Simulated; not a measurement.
A starting guess for Cd:

```yaml
crystal:
  lattice:
    - [0.00000, 3.24923, 3.24923]
    - [3.24923, 0.00000, 3.24923]
    - [3.24923, 3.24923, 0.00000]
  atoms:
    - { symbol: Cd, position: [0.00000, 0.00000, 0.00000] }
    - { symbol: Cd, position: [0.25000, 0.25000, 0.25000] }
```

Q: What pressure does the unnamed program at the PBE level (PAW) find here?

A: 1.5 GPa.

Q: Cell and atoms are relaxed under the start's symmetry. What changes?

A: The volume grows by 7.9 % and the energy changes by -11 meV/atom; space group Fd-3m. Structure at the end of this first relaxation, on a coarse k-mesh:
```yaml
crystal:
  lattice:
    - [0.00000, 3.33213, 3.33213]
    - [3.33213, 0.00000, 3.33213]
    - [3.33213, 3.33213, 0.00000]
  atoms:
    - { symbol: Cd, position: [0.00000, 0.00000, 0.00000] }
    - { symbol: Cd, position: [0.25000, 0.25000, 0.25000] }
```

The start of the workflow was typed in or built on a structure type; neither database checked (COD, Materials Project) lists it. It is not the phase usual at ambient conditions (space group No. 194). Symmetry was held in the PBE relaxation; its stability against distortions is not shown here.

Potentials: the later of the program's two PAW sets.
